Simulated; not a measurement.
Task: GaAs (wurtzite, space group No. 186) is relaxed with r²SCAN (plane waves, PAW). What lattice parameters of the conventional cell result?

Result: a = 3.994 Å, c = 6.586 Å.

Task: Give the free coordinates with the occupied sites.

Result: In one choice of origin and axes:

```csv
atom,site,symmetry,x,y,z
Ga,2b,3m.,0.3333,0.6667,0.0001
As,2b,3m.,0.3333,0.6667,0.3739
```

Task: Is it a metal or does it have a gap at this level?

Result: A gap of 0.97 eV, direct.

Space group P6_3mc (wurtzite). The first step of the workflow began from a Materials Project structure, measured or hypothetical; the Crystallography Open Database copy checked does not list it. It is not the phase usual at ambient conditions (space group No. 216). The cell was relaxed with r²SCAN under the symmetry of its start; its stability against distortions is not shown here. Scalar-relativistic: spin–orbit coupling is off unless named, which matters more the heavier the elements.

Potentials: the later of the program's two PAW sets.
